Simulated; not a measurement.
The elements of this relaxed trial crystal are hidden behind letters.

```
lattice vectors (Å)
   6.0123    0.0000    0.0000
   0.0000    6.0123    0.0000
   0.0000    0.0000    6.0123
fractional positions
X 0.5000 0.0000 0.0000
X 0.0000 0.5000 0.0000
X 0.0000 0.0000 0.5000
Z 0.5000 0.5000 0.5000
Z 0.0000 0.0000 0.0000
```

All numbers below come from an electronic-structure code, DFT PBE, scalar-relativistic, plane waves, PAW. Cutoff 420 eV, Γ-centred 6×6×6 mesh (5-atom cell), Gaussian smearing of 0.01 eV, no spin polarisation.

* Space group: Pm-3m (No. 221)
* Conventional cell: a = 6.012 Å
* Volume per atom: 43.47 Å³
* Density: 3.62 g/cm³
* Formation energy: −0.603 eV/atom
* Gap on the 6×6×6 mesh of the 5-atom cell: 0.18 eV

Energies are uncorrected and count from the elements' standard states at the same level.

Question: X is an s-block element of period 6 and Z is a p-block element of period 3. Which elements are they?

Answer: X = Ba, Z = P, so the formula is Ba3P2. Density times volume gives a mean mass of 3.62 × 43.47/1.6605 = 94.8 u per atom, and this set has 94.8 u. Among the elements that the hints allow, noble gases aside, only these give it. Ba has 2 P at 3.01 Å, 4 P at 4.25 Å and 8 Ba at 4.25 Å; P on its first site is surrounded by 12 Ba at 4.25 Å; around P on its second site lie 6 Ba at 3.01 Å.

Kohn–Sham gaps at this level usually fall short of measured ones. Symmetry constrained the relaxation, so the result can be a saddle point.

Wall times with 5 atoms in the input, where recorded: PBE single point, 5.7 s; PBE cell relaxation (2 runs), 11 to 31 s each. They ran on one thread of Intel Xeon Platinum 8259CL (Skylake/Cascade Lake). Launch command: `dft run input.yaml --threads 1 --pin off --max-ram 2048MiB --backend cpu --events-out ev --progress --plain --runs-dir out`. This isn't a like-for-like benchmark. The hosts were shared with other jobs. The program was a development build.
